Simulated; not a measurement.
SbO₂ (space group C2/c)

```
SbO2
1.0
    6.03355    -2.43492     0.00000
    6.03355     2.43492     0.00000
   -1.37420     0.00000     5.22990
Sb O
4 8
Direct
  0.28060   0.71940   0.75000
  0.71940   0.28060   0.25000
  0.00000   0.50000   0.00000
  0.50000   0.00000   0.50000
  0.31934   0.49350   0.03261
  0.68066   0.50650   0.96739
  0.50650   0.68066   0.46739
  0.49350   0.31934   0.53261
  0.75896   0.86442   0.82779
  0.24104   0.13558   0.17221
  0.13558   0.24104   0.67221
  0.86442   0.75896   0.32779
```

E(V) scan at fixed shape, V₀ the volume above. The atoms relax within the cell's symmetry.

Level of theory: PBEsol (plane waves to 420 eV, PAW, scalar-relativistic). k mesh 6×6×5 (Γ-centred), Fermi-Dirac smearing 0.05 eV. E stands for the smeared free energy. Stress and pressure are positive under compression. With the shape held, the modulus is that of even scaling; a crystal free to change shape is softer. SbO2 was relaxed with its symmetry unable to fall. Spin-orbit coupling is left out, though Sb is heavy. This is one of several known forms of SbO2; the measured ambient cells at hand have space group No. 33. ΔE is measured from the relaxed starting cell.

```tsv
V (Å³/atom)	ΔE (meV/atom)
11.525	withheld
11.845	26.9
12.165	11.4
12.485	2.7
12.806	0.0
13.126	2.5
13.446	9.4
13.766	20.2
14.086	34.4
```

Fit a third-order Birch-Murnaghan form (E₀, V₀, B₀, B₀′ free) to the given rows and predict ΔE at V = 11.525.

Least squares on the 8 given rows: ΔE = E₀ + (9V₀B₀/16)·y²·[2 + (B₀′ − 4)y], y = (V₀/V)^(2/3) − 1, with V₀ = 12.806 Å³/atom, B₀ = 103.1 GPa (160.2 GPa = 1 eV/Å³; the term in eV is multiplied by 1000), B₀′ = 4.69, E₀ = 0.01 meV/atom; root-mean-square residual 0.02 meV/atom. At 11.525 the fit gives 50.4 meV/atom; the calculation gives 50.6 meV/atom, so the extrapolation is off by -0.2 (-0.4 %). For the pressure the fit gives 13.9 GPa against the computed 14.0 GPa.

(A scan under strain: stresses follow from slopes of the energy per volume, elastic moduli from its curvatures.)
